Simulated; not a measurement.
Input file for the program:

Input:
```yaml
crystal:
  lattice:
    - [2.3009545684, -5.7360516724, 0.0]
    - [2.3009545684, 5.7360516724, 0.0]
    - [0.0, 0.0, 4.2517442331]
  atoms:
    - { symbol: La, position: [0.8612360021, 0.1387639979, 0.25] }
    - { symbol: La, position: [0.1387639979, 0.8612360021, 0.75] }
    - { symbol: Ga, position: [0.5673006666, 0.4326993334, 0.25] }
    - { symbol: Ga, position: [0.4326993334, 0.5673006666, 0.75] }
kpoints:
  mp_grid: { grid: [10, 10, 10] }
hamiltonian:
  xc: r2scan
  pseudopotentials: { paw: { folder: ./paw }, kind: paw }
scf:
  occupations: { method: gaussian, width: 0.1 }
relax:
  f_tol: 0.01
  max_steps: 60
  cell: { stress_tol: 0.008 }
output: { eigenvalues: true }
```

Output (shortened):

```
Pseudopotential: La, paw, valence charge 11
Pseudopotential: Ga, paw, valence charge 13
Functional definition: r2SCAN
Crystal: 4 atoms, lattice volume = 112.232 Å³
Basis set: ecut = 500 eV, 2855 PW (Γ), exchange–correlation on 192×192×128 points (64 copies of the dense FFT grid, shifted against one another)
Bands: 29, of which v1, the nominal top of the filled ones, is band 24 counted from 1 (23 counted from 0)
Symmetry: 8 space group operations
Space group: Cmcm (ITA 63), of the structure as read, at distance tolerance 4.8e-5 Å
k-points: 186 of 1000
SCF iter   1: F=—  HF=-20113.065840 eV  |F-HF|=—  |Δ(HF+E_count)|=         —  Δρ=3.68e-2  dr2=1.78e0  dr2_τ=1.28e-2  ethr=3.10e-3  ⟨swp⟩=5.1  Hψ=23445  notcnv=0
preconditioner: auto → Kerker (q_TF=auto, 2.368 Å⁻¹)
SCF iter   2: F=—  HF=-20112.930282 eV  |F-HF|=—  |Δ(HF+E_count)|=   1.36e-1  Δρ=1.95e-2  dr2=4.06e-1  dr2_τ=6.58e-3  ethr=3.10e-3  ⟨swp⟩=2.8  Hψ=11051  notcnv=0  defer=57
SCF iter   3: F=—  HF=-20112.984897 eV  |F-HF|=—  |Δ(HF+E_count)|=   5.46e-2  Δρ=1.11e-2  dr2=1.80e-1  dr2_τ=1.41e-3  ethr=8.46e-4  ⟨swp⟩=3.1  Hψ=9771  notcnv=0  defer=57
SCF iter   4: F=—  HF=-20113.042038 eV  |F-HF|=—  |Δ(HF+E_count)|=   5.71e-2  Δρ=4.92e-3  dr2=4.01e-2  dr2_τ=2.10e-4  ethr=3.74e-4  ⟨swp⟩=3.2  Hψ=9813  notcnv=0  defer=59
SCF iter   5: F=—  HF=-20113.053423 eV  |F-HF|=—  |Δ(HF+E_count)|=   1.14e-2  Δρ=1.31e-3  dr2=6.35e-3  dr2_τ=4.71e-5  ethr=8.36e-5  ⟨swp⟩=2.5  Hψ=7581  notcnv=0  defer=56
SCF iter   6: F=—  HF=-20113.055313 eV  |F-HF|=—  |Δ(HF+E_count)|=   1.89e-3  Δρ=5.10e-4  dr2=5.73e-4  dr2_τ=1.06e-5  ethr=1.32e-5  ⟨swp⟩=2.2  Hψ=10092  notcnv=0  defer=53
SCF iter   7: F=—  HF=-20113.055883 eV  |F-HF|=—  |Δ(HF+E_count)|=   5.70e-4  Δρ=1.48e-4  dr2=3.21e-5  dr2_τ=3.24e-7  ethr=1.19e-6  ⟨swp⟩=2.0  Hψ=9621  notcnv=0  defer=53
SCF iter   8: F=—  HF=-20113.055946 eV  |F-HF|=—  |Δ(HF+E_count)|=   6.26e-5  Δρ=6.23e-5  dr2=5.89e-6  dr2_τ=5.74e-8  ethr=6.69e-8  ⟨swp⟩=2.0  Hψ=9618  notcnv=0  defer=53
SCF iter  10: F=-20113.055960 eV  HF=-20113.055960 eV  |F-HF|=1.46e-8  |Δ(HF+E_count)|=   2.45e-7  Δρ=3.37e-6  dr2=1.76e-8  dr2_τ=1.53e-10  ethr=2.08e-10  ⟨swp⟩=13.1  Hψ=29793  notcnv=0
SCF 1 converged in 10 iterations: F = -20113.055960 eV  dr2 = 1.76e-8
relax step   1: F+E_penalty+E_count = -20113.05595998 eV  Δ(F+E_penalty+E_count) = +0.000e0 eV  max|allowed force component| = 1.287e-2 eV/Å  Δτ_max = 0.0000 Å  P = -0.034 GPa  Ω = 112.232 Å³  (10 SCF iters, dr2 threshold 1.00e-7 eV, accepted)
Crystal: 4 atoms, lattice volume = 112.189 Å³
Basis set: ecut = 500 eV, 2847 PW (Γ), exchange–correlation on 192×192×128 points (64 copies of the dense FFT grid, shifted against one another)
iter 1 solved again at ethr=6.44e-7 eV; its pass at ethr=3.10e-3 eV (dr2=3.09e-4 eV) is discarded
SCF iter   1: F=—  HF=-20113.055694 eV  |F-HF|=—  |Δ(HF+E_count)|=         —  Δρ=2.71e-4  dr2=2.96e-4  dr2_τ=9.42e-5  ethr=6.44e-7  ⟨swp⟩=2.3  Hψ=35630  notcnv=0
preconditioner: auto → Kerker (q_TF=auto, 2.368 Å⁻¹)
SCF iter   2: F=—  HF=-20113.056041 eV  |F-HF|=—  |Δ(HF+E_count)|=   3.47e-4  Δρ=1.52e-4  dr2=1.00e-4  dr2_τ=5.43e-7  ethr=6.17e-7  ⟨swp⟩=2.0  Hψ=9845  notcnv=0
SCF iter   3: F=—  HF=-20113.056026 eV  |F-HF|=—  |Δ(HF+E_count)|=   1.47e-5  Δρ=3.94e-5  dr2=8.22e-6  dr2_τ=9.61e-8  ethr=2.09e-7  ⟨swp⟩=2.0  Hψ=6339  notcnv=0
SCF iter   4: F=—  HF=-20113.056025 eV  |F-HF|=—  |Δ(HF+E_count)|=   1.41e-6  Δρ=2.08e-5  dr2=1.02e-6  dr2_τ=1.77e-8  ethr=1.71e-8  ⟨swp⟩=2.0  Hψ=6494  notcnv=0
SCF iter   5: F=—  HF=-20113.056025 eV  |F-HF|=—  |Δ(HF+E_count)|=   3.00e-7  Δρ=1.39e-5  dr2=3.99e-7  dr2_τ=3.51e-9  ethr=2.12e-9  ⟨swp⟩=2.1  Hψ=9767  notcnv=0
SCF iter   6: F=—  HF=-20113.056025 eV  |F-HF|=—  |Δ(HF+E_count)|=   3.49e-8  Δρ=4.78e-6  dr2=8.50e-8  dr2_τ=4.43e-10  ethr=8.32e-10  ⟨swp⟩=2.0  Hψ=8471  notcnv=0
SCF iter   7: F=-20113.056025 eV  HF=-20113.056025 eV  |F-HF|=3.43e-9  |Δ(HF+E_count)|=   1.40e-8  Δρ=1.46e-6  dr2=2.07e-9  dr2_τ=4.01e-11  ethr=2.48e-11  ⟨swp⟩=5.7  Hψ=29978  notcnv=0
SCF 2 converged in 7 iterations: F = -20113.056025 eV  dr2 = 2.07e-9
relax step   2: F+E_penalty+E_count = -20113.05602523 eV  Δ(F+E_penalty+E_count) = -6.525e-5 eV  max|allowed force component| = 3.629e-3 eV/Å  Δτ_max = 0.0036 Å  P = +0.019 GPa  Ω = 112.189 Å³  energy of the carried Pulay correction = +9.168e-6 eV  (7 SCF …
Crystal: 4 atoms, lattice volume = 112.220 Å³
iter 1 solved again at ethr=1.66e-8 eV; its pass at ethr=3.10e-3 eV (dr2=7.95e-6 eV) is discarded
SCF iter   1: F=—  HF=-20113.056010 eV  |F-HF|=—  |Δ(HF+E_count)|=         —  Δρ=4.73e-5  dr2=7.65e-6  dr2_τ=3.60e-6  ethr=1.66e-8  ⟨swp⟩=2.3  Hψ=35945  notcnv=0
preconditioner: auto → Kerker (q_TF=auto, 2.368 Å⁻¹)
SCF iter   2: F=—  HF=-20113.056023 eV  |F-HF|=—  |Δ(HF+E_count)|=   1.33e-5  Δρ=2.81e-5  dr2=2.90e-6  dr2_τ=1.40e-8  ethr=1.59e-8  ⟨swp⟩=2.0  Hψ=9873  notcnv=0
SCF iter   3: F=—  HF=-20113.056023 eV  |F-HF|=—  |Δ(HF+E_count)|=   1.48e-7  Δρ=6.43e-6  dr2=2.13e-7  dr2_τ=3.41e-9  ethr=6.04e-9  ⟨swp⟩=2.0  Hψ=6378  notcnv=0
SCF iter   4: F=—  HF=-20113.056023 eV  |F-HF|=—  |Δ(HF+E_count)|=   4.36e-9  Δρ=4.11e-6  dr2=2.99e-8  dr2_τ=4.54e-10  ethr=4.43e-10  ⟨swp⟩=2.6  Hψ=8651  notcnv=0
SCF iter   5: F=—  HF=-20113.056023 eV  |F-HF|=—  |Δ(HF+E_count)|=   1.17e-8  Δρ=2.57e-6  dr2=8.67e-9  dr2_τ=8.09e-11  ethr=6.22e-11  ⟨swp⟩=2.0  Hψ=9007  notcnv=0
SCF iter   6: F=—  HF=-20113.056023 eV  |F-HF|=—  |Δ(HF+E_count)|=   2.14e-9  Δρ=7.96e-7  dr2=1.77e-9  dr2_τ=1.53e-11  ethr=1.81e-11  ⟨swp⟩=2.0  Hψ=8518  notcnv=0
SCF iter   7: F=-20113.056023 eV  HF=-20113.056023 eV  |F-HF|=9.09e-11  |Δ(HF+E_count)|=  7.68e-10  Δρ=2.64e-7  dr2=6.49e-11  dr2_τ=1.27e-12  ethr=2.27e-12  ⟨swp⟩=5.0  Hψ=20336  notcnv=0
SCF 3 converged in 7 iterations: F = -20113.056023 eV  dr2 = 6.49e-11
relax step   3: F+E_penalty+E_count = -20113.05602287 eV  Δ(F+E_penalty+E_count) = +2.362e-6 eV  max|allowed force component| = 4.649e-4 eV/Å  Δτ_max = 0.0006 Å  P = -0.002 GPa  Ω = 112.220 Å³  energy of the carried Pulay correction = +2.647e-6 eV  (7 SCF …
Crystal: 4 atoms, lattice volume = 112.220 Å³
iter 1 solved again at ethr=2.06e-8 eV; its pass at ethr=3.10e-3 eV (dr2=9.90e-6 eV) is discarded
SCF iter   1: F=—  HF=-20113.056021 eV  |F-HF|=—  |Δ(HF+E_count)|=         —  Δρ=1.20e-6  dr2=3.51e-10  dr2_τ=5.21e-10  ethr=2.06e-8  ⟨swp⟩=4.7  Hψ=40815  notcnv=0
preconditioner: auto → Kerker (q_TF=auto, 2.368 Å⁻¹)
SCF iter   2: F=—  HF=-20113.056021 eV  |F-HF|=—  |Δ(HF+E_count)|=   2.92e-7  Δρ=6.27e-7  dr2=1.11e-10  dr2_τ=3.09e-11  ethr=1.00e-12  ⟨swp⟩=4.0  Hψ=17259  notcnv=0
SCF iter   3: F=—  HF=-20113.056021 eV  |F-HF|=—  |Δ(HF+E_count)|=  1.78e-10  Δρ=2.92e-7  dr2=4.24e-11  dr2_τ=5.14e-12  ethr=1.00e-12  ⟨swp⟩=1.0  Hψ=5396  notcnv=0
SCF iter   4: F=—  HF=-20113.056021 eV  |F-HF|=—  |Δ(HF+E_count)|=  7.64e-11  Δρ=1.01e-7  dr2=1.35e-11  dr2_τ=1.29e-13  ethr=1.00e-12  ⟨swp⟩=1.1  Hψ=5429  notcnv=0
SCF iter   5: F=—  HF=-20113.056021 eV  |F-HF|=—  |Δ(HF+E_count)|=    0.00e0  Δρ=5.31e-8  dr2=7.39e-12  dr2_τ=6.47e-14  ethr=1.00e-12  ⟨swp⟩=1.0  Hψ=5394  notcnv=0
SCF iter   6: F=-20113.056021 eV  HF=-20113.056021 eV  |F-HF|=0.00e0  |Δ(HF+E_count)|=  3.64e-12  Δρ=2.78e-8  dr2=9.09e-13  dr2_τ=3.99e-14  ethr=1.00e-12  ⟨swp⟩=8.1  Hψ=28690  notcnv=0
SCF 4 converged in 6 iterations: F = -20113.056021 eV  dr2 = 9.09e-13
relax step   4: F+E_penalty+E_count = -20113.05602113 eV  Δ(F+E_penalty+E_count) = +1.742e-6 eV  max|allowed force component| = 4.637e-4 eV/Å  Δτ_max = 0.0000 Å  P = -0.002 GPa  Ω = 112.220 Å³  stress off target by 3.98e-3 GPa  SCF on the basis re-selected at …
basis re-selected at this cell: Δ(F+E_penalty+E_count) = +1.742e-6 eV, ΔP = +0.000 GPa vs the last step
the relaxation is at rest under the 8 symmetry operations that the run kept from its start: a minimum is not shown …
SCF converged after 6 iterations
Stability not checked: this state was not tested for a lower state beside it, because too few of the mixer's solves of this state at the end of the SCF gave a …
Free energy (F): -20113.056021 eV
Harris-Foulkes:  -20113.056021 eV  (|F-HF|=0.00e0)
Internal energy: -20113.043523 eV  (E = F + TS)
E sigma→0 (E₀):  -20113.049772 eV
Entropy (-TS):   -0.012498 eV (-3.124 meV/atom)
Fermi energy:    10.305023 eV
--- Per-component energies (eV) ---
  E_band       = -167.724582
  E_kinetic    = 592.507490
  E_local      = -3927.113431  (includes V_loc(G=0)·N_el)
  E_nonlocal   = -14.706335
  E_hartree    = 2282.996283
  E_xc         = -384.646136
  E_vxc        = -429.852157  (∫ρ·V_xc dr)
  E_paw        = -14882.699150  (= ΣΔE_a)
  E_vpaw       = -976.752113  (= ΣTr[D̂ρ^β])
  E_aug_tail   = 0.000065  (compensation charges beyond the density's cutoff)
  E_vtau       = 22.199340  (kinetic-family band-sum trace: ∫τ·v_τ [+ j·A + Jᵃ·Aᵃ] dr)
  E_ewald      = -3778.212625
  E_core_change = -1.169685  (= ΣΔE_core)
  E_smearing   = -0.012498  (= −TS)
  E_closure    = 0.000000  (closes the sum)
  Σ components = -20113.056021   (vs F -20113.056021, Δ=0.00e0)
  [band-id]    e_kinetic+e_local+e_nonlocal+2·e_hartree+e_vxc+e_vpaw+e_augmentation_tail+e_vtau = -167.724576   (vs E_band -167.724582, Δ=6.48e-6)
--- Forces (eV/Å), atoms counted from 1 ---
  atom   1  La     0.00000000     0.00028995     0.00000000
  atom   2  La     0.00000000    -0.00028995     0.00000000
  atom   3  Ga     0.00000000    -0.00046367     0.00000000
  atom   4  Ga     0.00000000     0.00046367     0.00000000
  max |Σ_I F_I| component: 0.0 eV/Å
--- Stress (GPa, compression-positive) ---
       -0.000384       0.000000       0.000000
        0.000000      -0.003982       0.000000
        0.000000       0.000000      -0.001702
  P = ⅓ Tr σ = -0.0020 GPa (-0.020 kbar)
--- Band table (eV; the first three rows and the last of 186) ---
  k-point 0: bands = ["-23.6444", "-23.5328", "-7.2862", "-6.9226", "-6.8827", "-6.8056", "-6.6006", "-6.5826", "-4.3037", "-4.2202", "-4.1916", "-4.1889", "-4.1168", "-4.0210", "-4.0163", "-4.0039", "-3.9916", "-3.9369", "2.1319", "5.7541", "9.3585", …
  k-point 1: bands = ["-23.6402", "-23.5340", "-7.2681", "-6.9184", "-6.9048", "-6.8071", "-6.6210", "-6.6151", "-4.3080", "-4.2060", "-4.1935", "-4.1821", "-4.1196", "-4.0183", "-4.0163", "-4.0023", "-4.0009", "-3.9337", "2.2356", "5.8047", "9.2458", …
  k-point 2: bands = ["-23.6282", "-23.5378", "-7.2161", "-6.9598", "-6.9067", "-6.8119", "-6.7213", "-6.6580", "-4.3118", "-4.2005", "-4.1736", "-4.1641", "-4.1245", "-4.0235", "-4.0205", "-4.0071", "-3.9974", "-3.9308", "2.5369", "5.8774", "8.5301", …
  k-point 185: bands = ["-23.5721", "-23.5721", "-7.3124", "-7.3124", "-6.8485", "-6.8485", "-6.6402", "-6.6402", "-4.2648", "-4.2648", "-4.1323", "-4.1323", "-4.0769", "-4.0769", "-4.0115", "-4.0115", "-3.9577", "-3.9577", "4.5945", "4.5945", "8.2130", …
--- Relaxed structure (3 steps of the walk, 3 accepted, 1 SCFs on fresh bases) ---
  F+E_penalty+E_count = -20113.05602113 eV   max|allowed force component| = 4.637e-4 eV/Å   (the final SCF, on the basis selected at the relaxed cell)
  cell:  # Å, volume = 112.2199 Å³
    - [2.3028090760960636, -5.73241925985317, 0.0]
    - [2.3028090760960636, 5.73241925985317, 0.0]
    - [0.0, 0.0, 4.250539288542506]
  atoms:
    - { symbol: La, position: [0.861491888180302, 0.13850811181969797, 0.24999999999999997] }
    - { symbol: La, position: [0.13850811181969797, 0.861491888180302, 0.7499999999999998] }
    - { symbol: Ga, position: [0.567305536138524, 0.4326944638614761, 0.24999999999999997] }
    - { symbol: Ga, position: [0.4326944638614761, 0.567305536138524, 0.7499999999999998] }
```

Cost: very roughly 5 core-minutes on shared cores.

The first step of the workflow began from a Materials Project structure, measured or hypothetical; the Crystallography Open Database copy checked does not list it. Whether it is the stable phase at ambient conditions was not checked. The r²SCAN relaxation kept the symmetry of its start; its stability against distortions is not shown here. Scalar-relativistic: spin–orbit coupling is off unless named, which matters more the heavier the elements.

Potentials: the earlier of the program's two PAW sets. The files were generated under PBE; for other functionals the program regenerates the frozen cores, and for LDA and PBEsol the local potential too.

The program is a plane-wave DFT code.
